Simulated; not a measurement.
MgSnN₂:
Space group Pna2₁ (No. 33); a = 5.859 Å, b = 6.815 Å, c = 5.427 Å, α = β = γ = 90.00°

```json
[
 {"atom": "Mg", "site": "4a", "symmetry": "1", "x": "0.4170", "y": "0.1246", "z": "0.4931"},
 {"atom": "Sn", "site": "4a", "symmetry": "1", "x": "0.0839", "y": "0.1257", "z": "0.9957"},
 {"atom": "N", "site": "4a", "symmetry": "1", "x": "0.0793", "y": "0.1225", "z": "0.3757"},
 {"atom": "N", "site": "4a", "symmetry": "1", "x": "0.0843", "y": "0.6270", "z": "0.3766"}
]
```

Relaxed with LDA.

Which orbitals make up the states near the band edges in LDA (plane waves, PAW)?

Top 1 eV of the valence band: N 2p 94 %. Bottom 1 eV of the conduction band: N 2p 32 %, N 2s 27 %, Sn 5s 18 %, Mg 3s 18 %. Projections are on Löwdin-orthogonalised atomic valence shells; empty p or d shells of many metals are not among them.

Tabulate the density of states.

States/eV per cell of 16 atoms, in 0.25 eV bins, energy from the valence-band maximum.

```
E (eV)  total   N 2p  Sn 5p  Sn 5s
------  -----  -----  -----  -----
-7.85    0.00   0.00   0.00   0.00
-7.60    0.00   0.00   0.00   0.00
-7.35    0.00   0.00   0.00   0.00
-7.10    0.00   0.00   0.00   0.00
-6.85    1.48   0.72   0.06   0.64
-6.60    3.30   1.59   0.16   1.31
-6.35    5.21   2.49   0.29   1.91
-6.10    5.87   2.83   0.41   1.91
-5.85    0.87   0.43   0.07   0.24
-5.60    3.16   1.56   0.26   0.81
-5.35    5.34   2.67   0.51   1.27
-5.10    4.88   2.50   0.54   1.05
-4.85    1.66   0.89   0.23   0.32
-4.60    0.21   0.12   0.03   0.04
-4.35    1.42   0.86   0.44   0.02
-4.10    5.83   3.61   1.53   0.13
-3.85    8.09   5.16   1.80   0.14
-3.60    6.23   4.03   1.30   0.11
-3.35    8.02   5.34   1.64   0.16
-3.10    7.28   4.98   1.34   0.13
-2.85    6.27   4.46   1.04   0.08
-2.60    7.07   5.22   1.06   0.07
-2.35   10.83   8.23   1.40   0.10
-2.10   10.72   8.48   1.13   0.07
-1.85    9.42   7.66   0.87   0.05
-1.60   11.47   9.63   0.82   0.04
-1.35    9.67   8.44   0.52   0.04
-1.10   13.64  12.25   0.53   0.04
-0.85   15.80  14.65   0.35   0.03
-0.60   17.98  17.06   0.22   0.02
-0.35    8.29   7.96   0.05   0.00
-0.10    1.99   1.92   0.01   0.00
0.15     0.00   0.00   0.00   0.00
0.40     0.00   0.00   0.00   0.00
0.65     0.00   0.00   0.00   0.00
0.90     0.00   0.00   0.00   0.00
1.15     0.00   0.00   0.00   0.00
1.40     0.01   0.00   0.00   0.00
1.65     0.08   0.02   0.00   0.01
1.90     0.20   0.06   0.00   0.04
2.15     0.30   0.10   0.01   0.06
2.40     0.46   0.16   0.02   0.09
2.65     0.67   0.25   0.03   0.14
2.90     0.95   0.35   0.06   0.21
3.15     1.55   0.57   0.13   0.36
3.40     2.34   0.81   0.29   0.58
3.65     7.03   2.19   1.20   1.89
3.90     3.88   1.10   0.87   0.94
4.15     3.29   0.86   0.89   0.71
4.40     4.60   1.22   1.28   0.93
4.65     5.42   1.19   1.85   0.81
4.90     6.66   1.18   2.76   0.51
5.15     7.95   1.45   3.37   0.52
5.40     6.95   1.48   2.66   0.63
5.65     6.51   1.40   2.54   0.45
5.90     3.85   0.84   1.48   0.27
6.15     4.85   1.18   1.72   0.52
```

Space group Pna2_1. The LDA relaxation kept the symmetry of its start. Spin–orbit coupling is left out wherever it is not named.

Potentials: the later of the program's two PAW sets.
